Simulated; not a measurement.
SmB₆:
```cif
data_B6Sm
_chemical_formula_sum 'Sm1 B6'
_space_group_name_H-M_alt 'P 1'
_space_group_IT_number 1
_cell_length_a 4.14567
_cell_length_b 4.14567
_cell_length_c 4.14567
_cell_angle_alpha 90.000
_cell_angle_beta 90.000
_cell_angle_gamma 90.000
loop_
_space_group_symop_operation_xyz
  'x, y, z'
loop_
_atom_site_label
_atom_site_type_symbol
_atom_site_fract_x
_atom_site_fract_y
_atom_site_fract_z
_atom_site_occupancy
Sm1 Sm 0.00000 0.00000 0.00000 1
B1 B 0.20109 0.50000 0.50000 1
B2 B 0.79891 0.50000 0.50000 1
B3 B 0.50000 0.20109 0.50000 1
B4 B 0.50000 0.79891 0.50000 1
B5 B 0.50000 0.50000 0.20109 1
B6 B 0.50000 0.50000 0.79891 1
```
The run started spin-polarised and ended ferromagnetic.

Relaxed with r²SCAN.

**Question.** Which orbitals make up the states near the Fermi level in r²SCAN in a plane-wave PAW code?

**Answer.** Within 0.5 eV of the Fermi level: Sm 4f 88 %, B 2p 7 %. Projections are on Löwdin-orthogonalised atomic valence shells; empty p or d shells of many metals are not among them.

**Question.** Tabulate the density of states.

**Answer.** States/eV per cell of 7 atoms, in 0.25 eV bins, energy from the Fermi level.

| E (eV) | total | B 2p | Sm 4f | Sm 5d |
|---|---|---|---|---|
| -7.85 | 1.69 | 1.12 | 0.01 | 0.09 |
| -7.60 | 1.18 | 0.80 | 0.00 | 0.07 |
| -7.35 | 0.49 | 0.33 | 0.00 | 0.03 |
| -7.10 | 0.59 | 0.39 | 0.00 | 0.04 |
| -6.85 | 1.27 | 0.85 | 0.01 | 0.09 |
| -6.60 | 1.18 | 0.80 | 0.01 | 0.09 |
| -6.35 | 1.11 | 0.75 | 0.01 | 0.09 |
| -6.10 | 1.16 | 0.80 | 0.01 | 0.09 |
| -5.85 | 1.30 | 0.94 | 0.01 | 0.10 |
| -5.60 | 1.65 | 1.25 | 0.01 | 0.13 |
| -5.35 | 2.13 | 1.68 | 0.01 | 0.16 |
| -5.10 | 2.15 | 1.73 | 0.02 | 0.15 |
| -4.85 | 2.85 | 2.34 | 0.03 | 0.16 |
| -4.60 | 2.44 | 2.06 | 0.02 | 0.14 |
| -4.35 | 2.09 | 1.76 | 0.02 | 0.15 |
| -4.10 | 3.33 | 2.77 | 0.04 | 0.27 |
| -3.85 | 3.44 | 2.89 | 0.05 | 0.29 |
| -3.60 | 2.90 | 2.47 | 0.05 | 0.21 |
| -3.35 | 2.28 | 1.95 | 0.05 | 0.17 |
| -3.10 | 3.58 | 3.11 | 0.08 | 0.20 |
| -2.85 | 3.45 | 3.06 | 0.09 | 0.15 |
| -2.60 | 3.37 | 3.05 | 0.11 | 0.11 |
| -2.35 | 2.36 | 2.15 | 0.08 | 0.07 |
| -2.10 | 1.26 | 1.14 | 0.05 | 0.04 |
| -1.85 | 0.72 | 0.61 | 0.05 | 0.03 |
| -1.60 | 0.81 | 0.62 | 0.10 | 0.07 |
| -1.35 | 3.90 | 0.70 | 3.06 | 0.12 |
| -1.10 | 8.75 | 0.45 | 8.20 | 0.06 |
| -0.85 | 0.28 | 0.09 | 0.11 | 0.08 |
| -0.60 | 1.04 | 0.15 | 0.74 | 0.14 |
| -0.35 | 7.17 | 0.22 | 6.80 | 0.13 |
| -0.10 | 3.79 | 0.21 | 3.41 | 0.15 |
| 0.15 | 0.96 | 0.19 | 0.62 | 0.14 |
| 0.40 | 0.60 | 0.24 | 0.16 | 0.19 |
| 0.65 | 1.62 | 0.33 | 1.04 | 0.23 |
| 0.90 | 3.62 | 0.46 | 2.83 | 0.28 |
| 1.15 | 0.87 | 0.41 | 0.13 | 0.30 |
| 1.40 | 0.77 | 0.39 | 0.06 | 0.28 |
| 1.65 | 0.92 | 0.49 | 0.06 | 0.33 |
| 1.90 | 1.15 | 0.61 | 0.07 | 0.40 |
| 2.15 | 1.28 | 0.68 | 0.09 | 0.41 |
| 2.40 | 2.03 | 1.08 | 0.13 | 0.60 |
| 2.65 | 2.33 | 1.26 | 0.15 | 0.66 |
| 2.90 | 1.78 | 0.95 | 0.13 | 0.52 |
| 3.15 | 1.58 | 0.76 | 0.15 | 0.52 |
| 3.40 | 2.03 | 0.66 | 0.38 | 0.80 |
| 3.65 | 3.26 | 0.60 | 1.09 | 1.27 |
| 3.90 | 5.38 | 0.64 | 2.53 | 1.85 |
| 4.15 | 4.04 | 0.75 | 0.77 | 2.09 |
| 4.40 | 5.84 | 0.79 | 1.91 | 2.49 |
| 4.65 | 10.13 | 1.00 | 5.72 | 2.66 |

Space group Pm-3m. The first step of the workflow began from a Materials Project structure, measured or hypothetical; the Crystallography Open Database files this formula in space group No. 221, but the cells were not matched. Its standing as an ambient phase is unchecked. The r²SCAN relaxation kept the symmetry of its start; whether a distortion lowers the energy is not shown. Spin order of the final state: ferromagnetic, the only order run, not a proven ground state. The cell computed holds one magnetic atom, so no antiferromagnetic order was within reach. The 4f shell is in the valence, and the state reached may lie above the lowest one. Its electron density has lower symmetry than the cubic lattice, as a small shear stress shows. Other orbital occupations within this spin state were not tried. No Hubbard U is applied. Scalar-relativistic: spin–orbit coupling is off unless named, which matters more the heavier the elements.

Potentials: the later of the program's two PAW sets.
